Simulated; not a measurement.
hypothetical TlBr (zinc blende)

```xyz
2
Lattice="0.0000 3.6561 3.6561 3.6561 0.0000 3.6561 3.6561 3.6561 0.0000" Properties=species:S:1:pos:R:3 pbc="T T T"
Br     1.8281     1.8281     1.8281
Tl     0.0000     0.0000     0.0000
```

The volume is varied about the relaxed value V₀ at fixed cell shape. Symmetry pins the atoms to their sites.

Method: PBEsol (plane waves to 420 eV, PAW, scalar-relativistic). k mesh 8×8×8 (Γ-centred), Fermi-Dirac smearing 0.05 eV. E stands for the smeared free energy. Stress and pressure are positive under compression. Spin-orbit coupling is left out, though Tl is heavy. TlBr was placed on the zincblende prototype; in this space group it isn't among the measured cells at hand, so it is a hypothetical phase, unless it forms under other conditions; the measured ambient cells at hand have space group No. 221. TlBr was relaxed with its symmetry unable to fall. The zero of ΔE is the relaxed starting cell.

```json
[
 {"V (Å³/atom)": "45.940", "ΔE (meV/atom)": "8.2"},
 {"V (Å³/atom)": "46.526", "ΔE (meV/atom)": "5.1"},
 {"V (Å³/atom)": "47.113", "ΔE (meV/atom)": "2.8"},
 {"V (Å³/atom)": "47.699", "ΔE (meV/atom)": "1.2"},
 {"V (Å³/atom)": "48.286", "ΔE (meV/atom)": "0.3"},
 {"V (Å³/atom)": "48.872", "ΔE (meV/atom)": "0.0"},
 {"V (Å³/atom)": "49.459", "ΔE (meV/atom)": "0.3"},
 {"V (Å³/atom)": "50.045", "ΔE (meV/atom)": "1.1"},
 {"V (Å³/atom)": "50.631", "ΔE (meV/atom)": "2.5"},
 {"V (Å³/atom)": "51.218", "ΔE (meV/atom)": "4.3"},
 {"V (Å³/atom)": "51.804", "ΔE (meV/atom)": "withheld"}
]
```

Question: Fit a third-order Birch-Murnaghan form (E₀, V₀, B₀, B₀′ free) to the given rows and predict ΔE at V = 51.804.

Answer: Least squares on the 10 given rows: ΔE = E₀ + (9V₀B₀/16)·y²·[2 + (B₀′ − 4)y], y = (V₀/V)^(2/3) − 1, with V₀ = 48.864 Å³/atom, B₀ = 13.32 GPa (160.2 GPa = 1 eV/Å³; the term in eV is multiplied by 1000), B₀′ = 4.81, E₀ = 0.00 meV/atom; root-mean-square residual 0.01 meV/atom. At 51.804 the fit gives 6.6 meV/atom; the calculation gives 6.5 meV/atom, so the extrapolation is off by 0.1 (+1.5 %). For the pressure the fit gives -0.68 GPa against the computed -0.67 GPa.

(A scan under strain: stresses follow from slopes of the energy per volume, elastic moduli from its curvatures.)
